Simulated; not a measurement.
InI:
```
InI
1.0
    2.43549    -6.52395     0.00000
    2.43549     6.52395     0.00000
    0.00000     0.00000     4.93234
In I
2 2
Direct
  0.39401   0.60599   0.75000
  0.60599   0.39401   0.25000
  0.14365   0.85635   0.75000
  0.85635   0.14365   0.25000
```

Relaxed with PBE. Special points in fractions of this cell's reciprocal vectors: Γ (0.000, 0.000, 0.000); Y (-0.500, 0.500, 0.000); C0 (-0.285, 0.715, 0.000); Σ0 (0.285, 0.285, 0.000); Z (0.000, 0.000, 0.500); A0 (0.285, 0.285, 0.500); E0 (-0.285, 0.715, 0.500); T (-0.500, 0.500, 0.500); S (0.000, 0.500, 0.000); R (0.000, 0.500, 0.500).

Task: List the band energies nearest the valence-band maximum at these points for PBE (plane waves, PAW).

Result: In eV from the valence-band maximum; about four levels below and three above (degenerate sets whole), none deeper than 8.9 eV; points with the same levels are listed once.

| k | below | above |
|---|---|---|
| Γ | -2.10 -1.81 -1.43 -0.68 | 3.78 3.99 4.01 |
| Y | -1.85 -1.44 -1.01 -0.63 | 1.85 3.44 4.10 |
| C0 | -1.58 -1.39 -0.57 -0.08 | 2.11 2.14 2.33 |
| Z | -1.58 -1.58 -0.34 -0.34 | 2.10 2.10 2.85 2.85 |
| A0 | -2.03 -2.03 -1.25 -1.25 | 2.73 2.73 4.68 4.68 |
| T | -1.32 -1.32 -0.37 -0.37 | 1.84 1.84 3.26 3.26 |
| S | -1.71 -1.48 -0.41 -0.21 | 2.16 2.24 2.34 |
| R | -2.60 -2.60 -1.19 -1.19 | 2.89 2.89 4.47 4.47 |

Space group Cmcm. The workflow started from a Materials Project entry (that database holds measured and hypothetical structures alike); the Crystallography Open Database files this formula in space group No. 63, but the cells were not matched. Its standing as an ambient phase is unchecked. The cell was relaxed with PBE under the symmetry of its start; whether a distortion lowers the energy is not shown. A crystal of weakly bound layers computed without a dispersion correction: the cell and the soft elastic constants depend strongly on that. Spin–orbit coupling is left out wherever it is not named.

Potentials: the later of the program's two PAW sets.
